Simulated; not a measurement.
A starting guess for NbAg:

```yaml
crystal:
  lattice:
    - [4.61836, 0.00000, 0.00000]
    - [0.00000, 3.05694, 0.00000]
    - [0.00000, 0.00000, 4.71432]
  atoms:
    - { symbol: Ag, position: [0.25000, 0.00000, 0.81200] }
    - { symbol: Ag, position: [0.75000, 0.00000, 0.18800] }
    - { symbol: Nb, position: [0.25000, 0.50000, 0.31300] }
    - { symbol: Nb, position: [0.75000, 0.50000, 0.68700] }
```

What pressure and largest force component does r²SCAN (plane waves, PAW) find here?

10.4 GPa and 0.68 eV/Å.

Cell and atoms are relaxed under the start's symmetry. What changes?

The volume grows by 4.4 % and the energy changes by -174 meV/atom; space group Pmma. Structure at the end of this first relaxation, on a 7×11×7 k-mesh:
```yaml
crystal:
  lattice:
    - [4.76168, 0.00000, 0.00000]
    - [0.00000, 2.74758, 0.00000]
    - [0.00000, 0.00000, 5.31034]
  atoms:
    - { symbol: Ag, position: [0.25000, 0.00000, 0.85422] }
    - { symbol: Ag, position: [0.75000, 0.00000, 0.14578] }
    - { symbol: Nb, position: [0.25000, 0.50000, 0.35170] }
    - { symbol: Nb, position: [0.75000, 0.50000, 0.64830] }
```

The start of the workflow was typed in or built on a structure type; neither database checked (COD, Materials Project) lists it. Its standing as an ambient phase is unchecked. Symmetry was held in the r²SCAN relaxation; whether a distortion lowers the energy is not shown. The run is not spin-polarised. Niobium and silver hardly mix in practice, so the cell is best read as hypothetical.

Potentials: the later of the program's two PAW sets.
